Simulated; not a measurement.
LuAlN2:
```
LuAlN2
1.0
    5.86911     0.00000     0.00000
    0.00000     6.90255     0.00000
    0.00000     0.00000     5.17688
Lu Al N
4 4 8
Direct
  0.59917   0.87735   0.97879
  0.40083   0.12265   0.47879
  0.90083   0.37735   0.47879
  0.09917   0.62265   0.97879
  0.07255   0.12628   0.99607
  0.92745   0.87372   0.49607
  0.42745   0.62628   0.49607
  0.57255   0.37372   0.99607
  0.60622   0.85264   0.41286
  0.39378   0.14736   0.91286
  0.89378   0.35264   0.91286
  0.10622   0.64736   0.41286
  0.54921   0.39686   0.35830
  0.45079   0.60314   0.85830
  0.95079   0.89686   0.85830
  0.04921   0.10314   0.35830
```

Relaxed with r²SCAN.

### Question
Give charges and volumes of the independent atoms from Bader basins, DFT-r²SCAN with PAW potentials.

### Answer


| atom | Bader charge (e) | Bader volume (Å³) |
|---|---|---|
| Lu1 | +1.95 | 13.5 |
| Al5 | +2.47 | 4.0 |
| N9 | -2.22 | 18.0 |
| N13 | -2.20 | 17.0 |

Space group Pna2_1. The start of the workflow was typed in or built on a structure type; neither database checked (COD, Materials Project) lists it. Its standing as an ambient phase is unchecked. The cell was relaxed with r²SCAN under the symmetry of its start; whether a distortion lowers the energy is not shown. Scalar-relativistic: spin–orbit coupling is off unless named, which matters more the heavier the elements.

Potentials: the earlier of the program's two PAW sets. The files were generated under PBE; for other functionals the program regenerates the frozen cores, and for LDA and PBEsol the local potential too.
